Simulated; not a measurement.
Input:

EuSn3:
```xyz
8
Lattice="0.0000 4.7573 4.7573 4.7573 0.0000 4.7573 4.7573 4.7573 0.0000" Properties=species:S:1:pos:R:3 pbc="T T T"
Eu     0.0000     0.0000     0.0000
Sn     0.0000     2.3786     2.3786
Sn     2.3786     0.0000     2.3786
Sn     2.3786     2.3786     0.0000
Eu     4.7573     4.7573     4.7573
Sn     4.7573     2.3786     2.3786
Sn     2.3786     4.7573     2.3786
Sn     2.3786     2.3786     4.7573
```
The run is spin-polarised.

This is the r²SCAN-relaxed structure.

**Question.** All from the unnamed program at the r²SCAN level (PAW), unless another level is named. Give the magnetic order.

**Answer.** antiferromagnetic.

Space group Pm-3m (Cu3Au type). The workflow started from a Materials Project entry (that database holds measured and hypothetical structures alike); the Crystallography Open Database copy checked does not list it. Whether it is the stable phase at ambient conditions was not checked. The r²SCAN relaxation kept the symmetry of its start, as lowered by the spin order; its stability against distortions is not shown here. Magnetic state: antiferromagnetic, chosen from 3 collinear starts compared on coarse meshes (ties went to the first, and starts can fall back to one state), not a proven ground state. The 4f shell is in the valence, and the state reached may lie above the lowest one. Other orbital occupations within this spin state were not tried. No Hubbard U is applied. Spin–orbit coupling is left out wherever it is not named.

Potentials: the later of the program's two PAW sets.
